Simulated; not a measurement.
PbS (NiAs type, space group No. 194) under volume change, plane-wave PAW r²SCAN, shape and atoms relaxed at each volume.

```json
[
 {"V (Å³/atom)": "24.568", "E − E(relaxed) (meV/atom)": "[?]", "P (GPa)": "[?]", "gap on the k-mesh (eV)": "[?]"},
 {"V (Å³/atom)": "25.378", "E − E(relaxed) (meV/atom)": "18.6", "P (GPa)": "3.87", "gap on the k-mesh (eV)": "0.00"},
 {"V (Å³/atom)": "26.188", "E − E(relaxed) (meV/atom)": "[?]", "P (GPa)": "[?]", "gap on the k-mesh (eV)": "[?]"},
 {"V (Å³/atom)": "26.998", "E − E(relaxed) (meV/atom)": "0.0", "P (GPa)": "0.00", "gap on the k-mesh (eV)": "0.25"},
 {"V (Å³/atom)": "27.807", "E − E(relaxed) (meV/atom)": "4.0", "P (GPa)": "-1.54", "gap on the k-mesh (eV)": "0.32"},
 {"V (Å³/atom)": "28.617", "E − E(relaxed) (meV/atom)": "15.2", "P (GPa)": "-2.86", "gap on the k-mesh (eV)": "0.39"},
 {"V (Å³/atom)": "29.427", "E − E(relaxed) (meV/atom)": "32.6", "P (GPa)": "-3.99", "gap on the k-mesh (eV)": "0.45"}
]
```

Problem. Complete the blanks.

Solution. 
- 24.568, E − E(relaxed) (meV/atom): 44.1
- 24.568, P (GPa): 6.28
- 24.568, gap on the k-mesh (eV): 0.00
- 26.188, E − E(relaxed) (meV/atom): 4.4
- 26.188, P (GPa): 1.79
- 26.188, gap on the k-mesh (eV): 0.09

Problem. What does a third-order Birch–Murnaghan fit give for V₀, B₀ and B′?

Solution. V₀ = 27.00 Å³/atom, B₀ = 55.1 GPa, B′ = 4.0.

Space group P6_3/mmc (NiAs type). The start of the workflow was typed in or built on a structure type; neither database checked (COD, Materials Project) lists it. It is not the phase usual at ambient conditions (space group No. 225). The r²SCAN relaxation kept the symmetry of its start; its stability against distortions is not shown here. Scalar-relativistic: spin–orbit coupling is off unless named, which matters more the heavier the elements.

Potentials: the earlier of the program's two PAW sets. The files were generated under PBE; for other functionals the program regenerates the frozen cores, and for LDA and PBEsol the local potential too.
